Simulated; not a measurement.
Data:

AlN:
```xyz
2
Lattice="0.0000 2.0188 2.0188 2.0188 0.0000 2.0188 2.0188 2.0188 0.0000" Properties=species:S:1:pos:R:3 pbc="T T T"
Al     0.0000     0.0000     0.0000
N      2.0188     2.0188     2.0188
```

This is the r²SCAN-relaxed structure.

Task: All from the unnamed program at the r²SCAN level (PAW), unless another level is named. Predict the Bader charges.

Result: Al +2.54, N -2.54 e.

Space group Fm-3m (rock salt). This is a known high-pressure phase of the composition, computed here at zero pressure and temperature. The r²SCAN relaxation started from a trigonal cell of lower symmetry and ended in rock salt; whether a distortion lowers the energy is not shown. The volume moved by -17 % from the start of the relaxation.

Potentials: the later of the program's two PAW sets.
